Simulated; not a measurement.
ZnGa2Se4:
```xyz
7
Lattice="-2.7829 2.7829 5.4680 2.7829 -2.7829 5.4680 2.7829 2.7829 -5.4680" Properties=species:S:1:pos:R:3 pbc="T T T"
Zn     0.0000     0.0000     5.4680
Ga     2.7829     0.0000     2.7340
Ga     0.0000     0.0000     0.0000
Se    -1.3519     1.4685     4.0216
Se     1.4685     1.3519     6.9144
Se     4.1348     1.3144    -1.4464
Se     1.3144     1.4310     1.4464
```

Relaxed with r²SCAN. Special points in fractions of this cell's reciprocal vectors: Γ (0.000, 0.000, 0.000); X (0.000, 0.000, 0.500); P (0.250, 0.250, 0.250); N (0.000, 0.500, 0.000); M (0.500, 0.500, -0.500); S (0.315, 0.685, -0.315); S0 (-0.315, 0.315, 0.315); R (-0.130, 0.130, 0.500); G (0.500, 0.500, -0.130).

### Question
List the band energies nearest the valence-band maximum at these points for the unnamed program at the r²SCAN level (PAW).

### Answer
In eV from the valence-band maximum; about four levels below and three above (degenerate sets whole), none deeper than 8.9 eV; points with the same levels are listed once.

```
k                        below                above
-  ---------------------------  -------------------
Γ  -1.94 -1.94 -0.04 0.00 0.00       2.04 3.22 3.32
X      -1.09 -0.58 -0.55 -0.33       2.46 2.85 4.25
P      -1.05 -1.03 -0.54 -0.47       3.05 3.10 3.77
N      -1.68 -1.27 -1.05 -0.51       3.71 4.04 4.74
M      -1.50 -1.50 -0.85 -0.85  2.82 2.89 3.22 3.22
S      -1.65 -1.49 -0.76 -0.48       3.25 3.96 4.03
R      -1.16 -0.74 -0.64 -0.54       2.77 3.14 4.70
```

Space group I-4. The first step of the workflow began from a Materials Project structure, measured or hypothetical; the Crystallography Open Database copy checked does not list it. Its standing as an ambient phase is unchecked. The r²SCAN relaxation kept the symmetry of its start; whether a distortion lowers the energy is not shown. Scalar-relativistic: spin–orbit coupling is off unless named, which matters more the heavier the elements.

Potentials: the later of the program's two PAW sets.
